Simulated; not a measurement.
PbBrF:
Space group P4/nmm, origin choice 1 (No. 129); a = b = 4.1740 Å, c = 7.6357 Å, α = β = γ = 90.00°

```
atom  site  symmetry       x       y       z
----  ----  --------  ------  ------  ------
Pb      2c       4mm  0.5000  0.0000  0.1908
Br      2c       4mm  0.0000  0.5000  0.3486
F       2a      -4m2  0.0000  0.0000  0.0000
```

Relaxed at zero pressure with the unnamed program at the r²SCAN+D4 level (PAW).

### Question
The volume is raised by 3 % and shape and atoms relax at that volume. What pressure results, and how do the axes share the change?

### Answer
-1.0 GPa; a 0.0 %, b 0.0 %, c 2.9 %; the energy rises by 2 meV/atom.

### Question
The gap sampled on the k-mesh is 2.97 eV before. And after?

### Answer
2.97 eV.

### Question
Give the new structure.

### Answer

Space group P4/nmm, origin choice 1 (No. 129); a = b = 4.1755 Å, c = 7.8590 Å, α = β = γ = 90.00°

```tsv
atom	site	symmetry	x	y	z
Pb	2c	4mm	0.5000	0.0000	0.1867
Br	2c	4mm	0.0000	0.5000	0.3443
F	2a	-4m2	0.0000	0.0000	0.0000
```

The phase is kept; no other phase was compared at this pressure.

The first step of the workflow began from a Materials Project structure, measured or hypothetical; the Crystallography Open Database files this formula in space group No. 129, but the cells were not matched. Its standing as an ambient phase is unchecked. The r²SCAN+D4 relaxation kept the symmetry of its start; its stability against distortions is not shown here. Scalar-relativistic: spin–orbit coupling is off unless named, which matters more the heavier the elements.

Potentials: the later of the program's two PAW sets.
